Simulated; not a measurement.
BaTiO₃:
```
CELL_PARAMETERS angstrom
      5.68668     0.00000     0.00000
     -2.84334     4.92481     0.00000
      0.00000     0.00000    13.87690
ATOMIC_POSITIONS crystal
  Ba 0.66667 0.33333 0.90262
  Ba 0.33333 0.66667 0.09738
  Ba 0.33333 0.66667 0.40262
  Ba 0.66667 0.33333 0.59738
  Ba 0.00000 0.00000 0.25000
  Ba 0.00000 0.00000 0.75000
  Ti 0.66667 0.33333 0.15374
  Ti 0.33333 0.66667 0.84626
  Ti 0.33333 0.66667 0.65374
  Ti 0.66667 0.33333 0.34626
  Ti 0.00000 0.00000 0.00000
  Ti 0.00000 0.00000 0.50000
  O  0.16518 0.33035 0.91928
  O  0.83482 0.66965 0.08072
  O  0.83482 0.16518 0.41928
  O  0.16518 0.83482 0.58072
  O  0.66965 0.83482 0.91928
  O  0.33035 0.16518 0.08072
  O  0.83482 0.66965 0.41928
  O  0.16518 0.33035 0.58072
  O  0.16518 0.83482 0.91928
  O  0.83482 0.16518 0.08072
  O  0.33035 0.16518 0.41928
  O  0.66965 0.83482 0.58072
  O  0.03293 0.51646 0.75000
  O  0.96707 0.48354 0.25000
  O  0.51646 0.03293 0.25000
  O  0.48354 0.96707 0.75000
  O  0.48354 0.51646 0.75000
  O  0.51646 0.48354 0.25000
```

Relaxed with PBEsol. Special points in fractions of this cell's reciprocal vectors: Γ (0.000, 0.000, 0.000); M (0.500, 0.000, 0.000); K (0.333, 0.333, 0.000); A (0.000, 0.000, 0.500); L (0.500, 0.000, 0.500); H (0.333, 0.333, 0.500).

Question: List the band energies nearest the valence-band maximum at these points for DFT-PBEsol with spin–orbit coupling with PAW potentials.

Answer: In eV from the valence-band maximum; about four levels below and three above (degenerate sets whole), none deeper than 8.9 eV; points with the same levels are listed once.

| k | below | above |
|---|---|---|
| Γ | -0.05 -0.05 0.00 0.00 | 1.84 1.84 2.07 2.07 |
| M | -0.35 -0.35 -0.21 -0.21 | 2.26 2.26 2.29 2.29 |
| K | -0.36 -0.36 -0.35 -0.35 | 2.79 2.79 2.85 2.85 |
| A | -0.06 -0.06 -0.06 -0.06 | 2.08 2.08 2.08 2.08 |
| L | -0.30 -0.30 -0.30 -0.30 | 2.27 2.27 2.27 2.27 |
| H | -0.48 -0.48 -0.46 -0.46 | 2.84 2.84 2.84 2.84 |

Space group P6_3/mmc. The first step of the workflow began from a Materials Project structure, measured or hypothetical; the Crystallography Open Database files this formula in space group No. 194, but the cells were not matched. It is not the phase usual at ambient conditions (space group No. 99). The cell was relaxed with PBEsol under the symmetry of its start; whether a distortion lowers the energy is not shown. The run is not spin-polarised.

Potentials: the later of the program's two PAW sets.
